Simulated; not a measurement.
**Formation energy of PaSi2 (fluorite structure)**

Computed with an electronic-structure code (plane waves, PAW, 420 eV cutoff): PBEsol, scalar-relativistic, collinear spin, Γ-centred 8×8×8 mesh, 0.05 eV Gaussian smearing. The datasets are the program's generated set soft_2.

The structure was built from a prototype; whether the compound forms in it isn't claimed.

It takes space group Fm-3m (No. 225, cubic). Conventional cell: a = 6.459 Å, b = 6.459 Å, c = 6.459 Å, α = 90.00°, β = 90.00°, γ = 90.00°. Pa (site symmetry m-3m) has 8 Si at 2.80 Å as nearest neighbours. Si (site symmetry -43m) has 4 Pa at 2.80 Å as nearest neighbours. (Neighbours are counted to 15 % beyond the shortest distance.)

The elements were computed in their standard states with the same datasets, cutoff and functional (metals past bismuth relaxed, though not below 94.5 % of their measured volumes, the rest of the way estimated from pressure and bulk modulus). Total energies depend on the potentials used, so only differences within one code and one set of settings carry meaning.

Energy of the relaxed cell (3 atoms, smearing extrapolated to zero): -14709.256 eV. Elements, in eV/atom: Pa -13466.883, Si -621.493.

Task: What is the formation energy?

Result: [-14709.256 − (1 × -13466.883 + 2 × -621.493)] / 3 = 0.20 eV/atom, or 20 kJ per mole of atoms.

The value is for 0 K, without zero-point energy. A positive value means that this structure is unstable even against the elements at this level.

With 21 valence electrons in the calculation's cell and no magnetic order, the bands, two electrons each, can't all be full or empty: band theory demands a metal. (Only strong correlation, outside this picture, could make a Mott insulator of it.)

For elements this heavy, spin–orbit coupling would shift levels and gaps; it isn't included here. The starting moments died out; a magnetic state reached from other starts isn't excluded.

Time and hardware: 5 of the runs behind this (inputs of 3 atoms) took 4.7 to 10 s of wall time each (median 5.2 s), on 4 threads (processor not recorded). Launch command: `dft run input.yaml --threads 4 --pin off --max-ram 4096MiB --backend cpu --events-out ev --progress --plain --runs-dir out`. The program was a development build.
